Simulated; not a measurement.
Steps from a short run of molecular dynamics on a 2×2×1 supercell (16 atoms) of CdHgSe₂ (ordering on zincblende), relaxed with r2SCAN; forces from PBEsol, 2×2×2 mesh, Fermi-Dirac smearing of 0.069 eV, Langevin thermostat and barostat (NPT), set at 800 K. Spin polarisation is off, nuclei are classical, and the run is far too short for thermal averages. The structure comes from a prototype and may be hypothetical.

Task: At 24 fs the positions in Å are
```
cell (Å): 8.717 0.000 0.000; 0.000 8.717 0.000; 0.000 0.000 6.137
Cd  -0.031   0.108   0.060
Se  -0.008   2.165   1.551
Hg   2.151   2.174   3.101
Se   2.179  -0.020   4.635
Cd   0.015   4.423   0.041
Se  -0.025   6.523   1.605
Hg   2.124   6.517   3.004
Se   2.184   4.360   4.642
Cd   4.354   0.101  -0.049
Se   4.428   2.116   1.500
Hg   6.619   2.190   3.056
Se   6.555   0.085   4.504
Cd   4.266   4.368  -0.003
Se   4.366   6.477   1.538
Hg   6.578   6.496   3.100
Se   6.525   4.312   4.537
```
What are the forces, and how far does the free energy (smearing included) lie above that of step 0, with the atoms on their sites?

Result: 23.4 meV an atom; forces in eV/Å:
```
cell (Å), as above: 8.717 0.000 0.000; 0.000 8.717 0.000; 0.000 0.000 6.137
Cd  -0.008  -0.622  -0.449
Se   0.397   0.592  -0.205
Hg   0.308  -0.089  -0.041
Se  -0.234  -0.083  -0.048
Cd  -0.219  -0.260  -0.222
Se  -0.036   0.364  -0.743
Hg   0.484   0.068   0.277
Se  -0.359  -0.003  -0.267
Cd   0.195  -0.648  -0.094
Se  -0.354   0.612   0.309
Hg  -0.347   0.168  -0.204
Se   0.001  -0.744   0.744
Cd   0.554  -0.247   0.147
Se   0.018   0.480  -0.145
Hg  -0.417   0.155   0.123
Se   0.016   0.256   0.817
```

Task: At 42 fs the positions in Å are
```
cell (Å): 8.717 0.000 0.000; 0.000 8.717 0.000; 0.000 0.000 6.137
Cd  -0.062   0.175   0.092
Se  -0.018   2.195   1.551
Hg   2.137   2.161   3.111
Se   2.179  -0.021   4.642
Cd   0.031   4.479   0.045
Se   0.011   6.541   1.650
Hg   2.087   6.472   2.968
Se   2.127   4.365   4.655
Cd   4.363   0.154  -0.070
Se   4.456   2.100   1.492
Hg   6.663   2.201   3.048
Se   6.562   0.081   4.420
Cd   4.241   4.352   0.014
Se   4.395   6.404   1.528
Hg   6.596   6.489   3.113
Se   6.531   4.255   4.544
```
What are the forces, and how far does the free energy (smearing included) lie above that of step 0, with the atoms on their sites?

Result: 49.4 meV an atom; forces in eV/Å:
```
cell (Å), as above: 8.717 0.000 0.000; 0.000 8.717 0.000; 0.000 0.000 6.137
Cd   0.043  -0.920  -0.765
Se   0.679   0.819  -0.266
Hg   0.356  -0.108  -0.017
Se  -0.295  -0.172  -0.057
Cd  -0.445  -0.323  -0.137
Se  -0.655   0.455  -1.243
Hg   1.199   0.138   0.612
Se   0.067  -0.087  -0.349
Cd   0.215  -0.924  -0.292
Se  -0.444   0.768   0.526
Hg  -0.537   0.189  -0.244
Se  -0.022  -0.834   1.196
Cd   0.490  -0.425  -0.102
Se  -0.087   0.858   0.065
Hg  -0.514  -0.114   0.160
Se  -0.051   0.682   0.913
```

Task: At 54 fs the positions in Å are
```
cell (Å): 8.716 0.000 0.000; 0.000 8.716 0.000; 0.000 0.000 6.136
Cd  -0.062   0.188   0.088
Se   0.002   2.239   1.532
Hg   2.139   2.155   3.112
Se   2.171  -0.027   4.643
Cd   0.013   4.513   0.050
Se   0.025   6.544   1.652
Hg   2.069   6.442   2.963
Se   2.099   4.376   4.659
Cd   4.384   0.181  -0.063
Se   4.459   2.080   1.491
Hg   6.690   2.204   3.039
Se   6.580   0.075   4.400
Cd   4.254   4.316   0.040
Se   4.395   6.361   1.525
Hg   6.600   6.477   3.117
Se   6.549   4.244   4.566
```
What are the forces, and how far does the free energy (smearing included) lie above that of step 0, with the atoms on their sites?

Result: 56.1 meV an atom; forces in eV/Å:
```
cell (Å), as above: 8.716 0.000 0.000; 0.000 8.716 0.000; 0.000 0.000 6.136
Cd   0.061  -0.833  -0.692
Se   0.625   0.615  -0.273
Hg   0.316  -0.093   0.054
Se  -0.149  -0.153  -0.034
Cd  -0.399  -0.365  -0.189
Se  -0.950   0.624  -1.323
Hg   1.463   0.150   0.739
Se   0.346  -0.203  -0.254
Cd   0.114  -1.215  -0.601
Se  -0.376   0.945   0.801
Hg  -0.511   0.198  -0.226
Se  -0.088  -0.771   1.238
Cd   0.312  -0.433  -0.344
Se  -0.055   1.042   0.189
Hg  -0.538  -0.175   0.124
Se  -0.170   0.668   0.791
```

Task: At 78 fs the positions in Å are
```
cell (Å): 8.715 0.000 0.000; 0.000 8.715 0.000; 0.000 0.000 6.136
Cd  -0.088   0.147   0.077
Se   0.118   2.325   1.435
Hg   2.140   2.140   3.109
Se   2.138  -0.051   4.667
Cd  -0.020   4.601   0.040
Se  -0.009   6.558   1.554
Hg   2.052   6.381   2.974
Se   2.093   4.396   4.658
Cd   4.457   0.157  -0.104
Se   4.416   2.117   1.506
Hg   6.725   2.243   3.049
Se   6.565   0.063   4.395
Cd   4.314   4.236   0.070
Se   4.405   6.372   1.496
Hg   6.606   6.481   3.124
Se   6.614   4.256   4.651
```
What are the forces, and how far does the free energy (smearing included) lie above that of step 0, with the atoms on their sites?

Result: 41.7 meV an atom; forces in eV/Å:
```
cell (Å), as above: 8.715 0.000 0.000; 0.000 8.715 0.000; 0.000 0.000 6.136
Cd   0.096  -0.350  -0.472
Se  -0.224   0.043   0.134
Hg   0.244  -0.139   0.254
Se   0.094  -0.026  -0.196
Cd   0.017  -0.772  -0.472
Se  -0.459   1.097  -0.228
Hg   1.028   0.324   0.350
Se   0.526  -0.409  -0.078
Cd  -0.232  -0.832  -0.176
Se  -0.017   0.077   0.715
Hg  -0.065   0.145  -0.559
Se   0.093  -0.428   0.931
Cd   0.055   0.173  -0.508
Se  -0.071   0.879   0.161
Hg  -0.547  -0.339  -0.002
Se  -0.537   0.558   0.147
```

Task: At 96 fs the positions in Å are
```
cell (Å): 8.711 0.000 0.000; 0.000 8.711 0.000; 0.000 0.000 6.133
Cd  -0.110   0.101   0.059
Se   0.210   2.384   1.381
Hg   2.128   2.100   3.113
Se   2.147  -0.076   4.690
Cd  -0.053   4.688   0.016
Se  -0.052   6.645   1.443
Hg   2.058   6.373   2.998
Se   2.115   4.407   4.653
Cd   4.493   0.134  -0.126
Se   4.383   2.134   1.544
Hg   6.732   2.276   3.034
Se   6.497   0.059   4.430
Cd   4.343   4.169   0.097
Se   4.427   6.423   1.470
Hg   6.615   6.473   3.131
Se   6.623   4.297   4.667
```
What are the forces, and how far does the free energy (smearing included) lie above that of step 0, with the atoms on their sites?

Result: 44.3 meV an atom; forces in eV/Å:
```
cell (Å), as above: 8.711 0.000 0.000; 0.000 8.711 0.000; 0.000 0.000 6.133
Cd   0.098   0.439  -0.548
Se  -0.710  -0.231   0.125
Hg   0.196  -0.119   0.417
Se   0.013   0.108  -0.311
Cd   0.400  -1.170  -0.605
Se   0.049   0.869   1.006
Hg   0.634   0.430  -0.089
Se   0.366  -0.515   0.027
Cd  -0.607  -0.578   0.376
Se   0.205  -0.474   0.600
Hg   0.134  -0.005  -0.560
Se   0.649  -0.114   0.321
Cd  -0.045   0.798  -0.554
Se  -0.161   0.515   0.074
Hg  -0.530  -0.213  -0.147
Se  -0.690   0.260  -0.133
```

Task: At 108 fs the positions in Å are
```
cell (Å): 8.697 0.000 0.000; 0.000 8.697 0.000; 0.000 0.000 6.123
Cd  -0.094   0.086   0.036
Se   0.255   2.409   1.348
Hg   2.120   2.082   3.107
Se   2.191  -0.086   4.678
Cd  -0.053   4.717  -0.012
Se  -0.071   6.703   1.398
Hg   2.059   6.380   3.012
Se   2.131   4.403   4.646
Cd   4.484   0.139  -0.135
Se   4.350   2.129   1.582
Hg   6.731   2.288   3.022
Se   6.439   0.044   4.452
Cd   4.357   4.129   0.106
Se   4.446   6.457   1.449
Hg   6.604   6.452   3.137
Se   6.595   4.301   4.665
```
What are the forces, and how far does the free energy (smearing included) lie above that of step 0, with the atoms on their sites?

Result: 51.7 meV an atom; forces in eV/Å:
```
cell (Å), as above: 8.697 0.000 0.000; 0.000 8.697 0.000; 0.000 0.000 6.123
Cd   0.065   0.958  -0.779
Se  -0.912  -0.303   0.130
Hg   0.134  -0.092   0.505
Se  -0.293   0.180  -0.334
Cd   0.470  -1.066  -0.466
Se   0.179   0.202   1.460
Hg   0.564   0.417  -0.284
Se   0.299  -0.520   0.018
Cd  -0.741  -0.485   0.759
Se   0.392  -0.552   0.450
Hg   0.183  -0.161  -0.541
Se   1.148   0.098  -0.085
Cd  -0.115   1.032  -0.480
Se  -0.259   0.240   0.063
Hg  -0.520  -0.100  -0.255
Se  -0.593   0.152  -0.160
```

The PBEsol dynamics run behind this (16 atoms in its input) needed 2.7 min of wall time on 4 threads of Intel Xeon 6975P-C (Granite Rapids), with a peak memory of 2.4 GiB. Launch command: `dft run input.yaml --threads 4 --pin off --max-ram 3686MiB --backend cpu --events-out ev --progress --plain --runs-dir out`. The host was shared, so the time is rough. The program was a development build.
